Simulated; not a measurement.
A starting guess for VBiO₄ in its tetragonal scheelite form:

```xyz
12
Lattice="-2.5735 2.5735 5.8608 2.5735 -2.5735 5.8608 2.5735 2.5735 -5.8608" Properties=species:S:1:pos:R:3 pbc="T T T"
Bi     0.0000     2.5735     2.9304
Bi     0.0000     0.0000     0.0000
V      2.5735     0.0000     2.9304
V      0.0000     0.0000     5.8608
O      3.2812     1.2790     3.8494
O      1.2945     3.2812     0.9190
O      1.8658    -1.2790     3.8494
O      1.2790    -0.7077     6.7798
O      1.8658     1.2945    -0.9190
O      3.8525    -0.7077     2.0114
O      0.7077     1.2790     4.9418
O      1.2945     0.7077     2.0114
```

Spin-polarised; directions of the starting spins, atom by atom: 0 0 ↑ ↑ 0 0 0 0 0 0 0 0.

What pressure and largest force component does plane-wave PAW PBEsol find here?

-3.3 GPa and 0.09 eV/Å.

Cell and atoms are relaxed under the start's symmetry. What changes?

The volume shrinks by 2.8 % and the energy changes by -4 meV/atom; space group I4_1/a. Structure at the end of this relaxation, on a 7×7×7 k-mesh:
```xyz
12
Lattice="-2.5535 2.5535 5.7891 2.5535 -2.5535 5.7891 2.5535 2.5535 -5.7891" Properties=species:S:1:pos:R:3 pbc="T T T"
Bi     0.0000     2.5535     2.8946
Bi     0.0000     0.0000     0.0000
V      2.5535     0.0000     2.8946
V      0.0000     0.0000     5.7891
O      3.2668     1.2744     3.8110
O      1.2791     3.2668     0.9165
O      1.8402    -1.2744     3.8110
O      1.2744    -0.7133     6.7056
O      1.8402     1.2791    -0.9165
O      3.8279    -0.7133     1.9781
O      0.7133     1.2744     4.8726
O      1.2791     0.7133     1.9781
```

The PBEsol relaxation kept the symmetry of its start. The workflow began spin-polarised and lost its moments. No Hubbard U is applied. Scalar-relativistic: spin–orbit coupling is off unless named, which matters more the heavier the elements.

Potentials: the later of the program's two PAW sets.
